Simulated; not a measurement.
**Relaxation of CaMg**

Method: DFT PBEsol, scalar-relativistic, plane waves, PAW. Run with 420 eV cutoff, 10×10×12 k-mesh, Gaussian smearing of 0.10 eV, no spin polarisation.

What was changed: relaxed at -1 GPa.

Command:

```bash
dft run input.yaml --threads 1 --pin off --max-ram 1331MiB --backend cpu --events-out ev --progress --plain --runs-dir out
```

Input:

```yaml
crystal:
  lattice:
    - [3.9514917646, 0.0, 0.0]
    - [0.0, 3.9514917646, 0.0]
    - [0.0, 0.0, 3.9095191894]
  atoms:
    - { symbol: Ca, position: [0.0, 0.0, 0.5] }
    - { symbol: Mg, position: [0.5, 0.5, 0.0] }
basis:
  ecutwfc: 420
kpoints:
  mp_grid: { grid: [10, 10, 12] }
hamiltonian:
  xc: pbesol
scf:
  occupations: { method: gaussian, width: 0.1 }
output:
  forces: true
  stress: true
  eigenvalues: true
relax:
  adjacent_minimum: "off"
  f_tol: 0.008
  max_steps: 50
  cell: { stress_tol: 0.08, p_target: -1.0 }
```

F is the free energy. Steps run on the plane waves of an earlier cell, but the last one, and at times one on the way, on a freshly chosen basis, so a repeated geometry can differ a little in energy. The relaxation lowers the enthalpy F + PV at the target pressure, so F itself can rise.

Steps:

| step | F − F(1) (eV) | largest force component (eV/Å) | V (Å³/atom) | P (GPa) |
| --- | --- | --- | --- | --- |
| 1 | 0.0000 | 0.000 | 30.522 | -0.26 |
| 2 | 0.0034 | 0.000 | 31.079 | -0.70 |
| 3 | 0.0074 | 0.000 | 31.462 | -0.99 |
| 4 | 0.0074 | 0.000 | 31.462 | -0.99 |

Relaxed structure:

```xyz
2
Lattice="3.9919 0.0000 0.0000 0.0000 3.9919 0.0000 0.0000 0.0000 3.9488" Properties=species:S:1:pos:R:3 pbc="T T T"
Ca    0.0000    0.0000    1.9744
Mg    1.9959    1.9959    0.0000
```

Symmetry: P4/mmm, No. 123, tetragonal system. The conventional cell has a = 3.992 Å, b = 3.992 Å, c = 3.949 Å, α = 90.00°, β = 90.00°, γ = 90.00°. Ca (site symmetry 4/mmm) has 8 Mg at 3.44 Å and 6 Ca at 3.95 to 3.99 Å as nearest neighbours. Mg (site symmetry 4/mmm) has 8 Ca at 3.44 Å and 6 Mg at 3.95 to 3.99 Å as nearest neighbours.

The run converged. The run took roughly 30 core-seconds.